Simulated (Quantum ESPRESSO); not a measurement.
Quadrupole interaction in SrAlSiH

```
AlSrHSi
1.0
    4.22939     0.00000     0.00000
   -2.11469     3.66276     0.00000
    0.00000     0.00000     4.96478
Sr Al Si H
1 1 1 1
Direct
  0.00000   0.00000   0.00018
  0.66667   0.33333   0.46043
  0.33333   0.66667   0.55474
  0.66667   0.33333   0.10765
```
The cell comes from the Materials Project (a computed structure). It is SrAlSiH in P3m1; whether this form has been observed was not checked. Stability against distortions was not tested.

Convention: |Vzz| is the largest principal value, η_Q = (Vxx − Vyy)/Vzz, |C_Q| = |eQVzz/h|. Cores are frozen. Against all-electron runs on small test molecules, this scheme's |Vzz| missed by −7 % on Al, −6 % on Si, −3 to +1 % on H. Sr had no test against all-electron runs. The structure is static (0 K, no zero-point motion).

Quadrupole moments taken as inputs (sizes, barn, from the tables of PySCF and pymatgen): ⁸⁷Sr 0.305, ²⁷Al 0.1466, ²H 0.00286.

Problem. What do the calculations give at each independent site (field gradients by the PAW reconstruction of the field gradient on a scalar-relativistic PBE ground state (a modified build of Quantum ESPRESSO, JTH datasets), 30 Ha, k-mesh 6×6×5 through Γ)?

Solution. 
```csv
site,site symmetry,Vzz (a.u.),η_Q,∣C_Q∣ (MHz)
Sr (atom 1),3m,0.265,0.00,19.0 (⁸⁷Sr)
Al (atom 2),3m,0.189,0.00,6.50 (²⁷Al)
Si (atom 3),3m,-0.097,0.00,–
H (atom 4),3m,0.042,0.00,0.028 (²H)
```
